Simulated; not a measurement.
CdGaO$_{3}$ in space group P4mm (No. 99; Ga on 1b, Cd on 1a, O on 2c, O on 1b) at seven volumes, LDA (plane waves, PAW), shape and atoms relaxed at each. The runs had no spin polarisation, though the cell has an odd number of electrons (Cd²⁺ and Ga³⁺ leave a hole on oxygen); it comes out as a metal, and a magnetic state was not tried. One row is withheld.

| V (Å³/atom) | P (GPa) |
|---|---|
| 10.613 | ? |
| 10.963 | 9.47 |
| 11.312 | 4.35 |
| 11.662 | -0.01 |
| 12.012 | -3.69 |
| 12.362 | -6.77 |
| 12.712 | -9.29 |

Fit the shown pressures and predict the withheld one.

Third-order Birch–Murnaghan: P = (3/2)B₀(x^(7/2) − x^(5/2))[1 + (3/4)(B′ − 4)(x − 1)] with x = (V₀/V)^(2/3). Least squares on the six rows gives V₀ = 11.660 Å³/atom, B₀ = 132.7 GPa, B′ = 4.81. At V = 10.613, x = 1.0647 and P = 15.67 GPa. The run itself gave 15.45 GPa.

The start of the workflow was typed in or built on a structure type; neither database checked (COD, Materials Project) lists it. Whether it is the stable phase at ambient conditions was not checked. Symmetry was held in the LDA relaxation; whether a distortion lowers the energy is not shown.

Potentials: the later of the program's two PAW sets.
